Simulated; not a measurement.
CaSi$_{3}$Ir: computed property card

CaSi$_{3}$Ir:
```yaml
crystal:
  lattice:
    - [-2.10779, 2.10779, 4.95016]
    - [2.10779, -2.10779, 4.95016]
    - [2.10779, 2.10779, -4.95016]
  atoms:
    - { symbol: Ca, position: [0.99993, 0.99993, 0.00000] }
    - { symbol: Si, position: [0.40854, 0.40854, 0.00000] }
    - { symbol: Si, position: [0.25925, 0.75925, 0.50000] }
    - { symbol: Si, position: [0.75925, 0.25925, 0.50000] }
    - { symbol: Ir, position: [0.64714, 0.64714, 0.00000] }
```

Space group I4mm (No. 107); conventional cell a = b = 4.216 Å, c = 9.900 Å, α = β = γ = 90.00°.

Method: PBE in a plane-wave PAW code. Structure relaxed to zero pressure with the same functional. Other levels are named where they apply.

### Cell and energy

| Property | Value |
|---|---|
| Volume per atom | 17.59 Å³ |
| Density | 5.98 g/cm³ |
| Formation energy from the elements (no fitted shifts) | -0.63 eV/atom |

### Electronic structure

| Item | Result |
|---|---|
| Electronic character | metallic (no gap) |
| Density of states at the Fermi level | 0.38 states/eV per atom (mean over ±0.08 eV) |

### Mechanics

| Item | Value |
|---|---|
| Bulk modulus (Birch–Murnaghan fit) | 109 GPa |
| Pressure derivative B′ | 4.3 |

### Charges

| Item | Result |
|---|---|
| Bader charges | Ca +1.36, Si -0.15 to +0.47, Ir -2.14 e |

The first step of the workflow began from a Materials Project structure, measured or hypothetical; the Crystallography Open Database copy checked does not list it. Whether it is the stable phase at ambient conditions was not checked. The PBE relaxation kept the symmetry of its start; whether a distortion lowers the energy is not shown. No spin polarisation was allowed. The references are the lowest solids computed at this level, not always the standard phases. Scalar-relativistic: spin–orbit coupling is off unless named, which matters more the heavier the elements.

Potentials: the later of the program's two PAW sets.
